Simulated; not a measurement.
Li2Se (anti-fluorite, Fm-3m) under volume change, plane-wave PAW PBE, scaled uniformly.

| V (Å³/atom) | E − E(relaxed) (meV/atom) | P (GPa) | gap on the k-mesh (eV) |
|---|---|---|---|
| 16.431 | ___ | ___ | ___ |
| 16.973 | ___ | ___ | ___ |
| 17.514 | 1.8 | 1.09 | 2.96 |
| 18.056 | 0.0 | 0.00 | 2.98 |
| 18.598 | 1.6 | -0.94 | 3.00 |
| 19.139 | 6.2 | -1.75 | 3.02 |
| 19.681 | 13.3 | -2.46 | 3.03 |

Fill in the missing entries.


- 16.973, E − E(relaxed) (meV/atom): 7.6
- 16.973, P (GPa): 2.35
- 16.973, gap on the k-mesh (eV): 2.93
- 16.431, E − E(relaxed) (meV/atom): 17.9
- 16.431, P (GPa): 3.82
- 16.431, gap on the k-mesh (eV): 2.89

What does a third-order Birch–Murnaghan fit give for V₀, B₀ and B′?

V₀ = 18.06 Å³/atom, B₀ = 33.7 GPa, B′ = 3.9.

How does the gap respond to pressure near equilibrium?

dE_g/d ln V ≈ 0.8 eV, so dE_g/dP = −(dE_g/d ln V)/B₀ ≈ -22 meV/GPa (for the gap sampled on this mesh).

Symmetry was held in the PBE relaxation. Scalar-relativistic: spin–orbit coupling is off unless named, which matters more the heavier the elements.

Potentials: the later of the program's two PAW sets.
